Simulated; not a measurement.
**Relaxing BaYSi**

The calculation used an electronic-structure code, DFT PBE, scalar-relativistic, plane waves, PAW. Run with 420 eV cutoff, 12×12×8 k-mesh, Gaussian smearing of 0.10 eV, no spin polarisation.

What was changed in BaAlSi: Al → Y on all its sites, cell and atoms relaxed.

Input:

```yaml
crystal:
  lattice:
    - [4.7694270538, 0.0, 0.0]
    - [-2.3847135269, 4.1304449901, 0.0]
    - [0.0, 0.0, 5.7067374452]
  atoms:
    - { symbol: Ba, position: [0.0, 0.0, 0.0] }
    - { symbol: "Y", position: [0.6666666667, 0.3333333333, 0.5] }
    - { symbol: Si, position: [0.3333333333, 0.6666666667, 0.5] }
basis:
  ecutwfc: 420
kpoints:
  mp_grid: { grid: [12, 12, 8] }
hamiltonian:
  xc: pbe
scf:
  occupations: { method: gaussian, width: 0.1 }
output:
  forces: true
  stress: true
  eigenvalues: true
relax:
  adjacent_minimum: "off"
  f_tol: 0.01
  max_steps: 60
  cell: { stress_tol: 0.1 }
```

F is the free energy. Steps run on the plane waves of an earlier cell, but the last one, and at times one on the way, on a freshly chosen basis, so a repeated geometry can differ a little in energy.

Steps:

```
step F − F(1) (eV) largest force component (eV/Å) V (Å³/atom) P (GPa)
   1         0.0000                           0.000       37.474     0.26
   2        -0.1357                           0.000       37.514    -1.18
   3        -0.2054                           0.000       35.605    -0.43
   4        -0.2226                           0.000       33.970     0.26
   5        -0.2238                           0.000       34.386    -0.01
   6        -0.2237                           0.000       34.386    -0.01
```

Relaxed structure:

```
CELL_PARAMETERS angstrom
4.91271 0.00000 0.00000
-2.45636 4.25453 0.00000
0.00000 0.00000 4.93551
ATOMIC_POSITIONS crystal
Ba 0.00000 0.00000 0.00000
Y 0.66667 0.33333 0.50000
Si 0.33333 0.66667 0.50000
```

It takes space group P-6m2 (No. 187, hexagonal). The conventional cell has a = 4.913 Å, b = 4.913 Å, c = 4.936 Å, α = 90.00°, β = 90.00°, γ = 120.00°. Ba (site symmetry -6m2) has 6 Y at 3.76 Å and 6 Si at 3.76 Å as nearest neighbours. Y (site symmetry -6m2) is surrounded by 3 Si at 2.84 Å. Around Si (site symmetry -6m2) lie 3 Y at 2.84 Å.

The run converged. The run took about 4 core-minutes.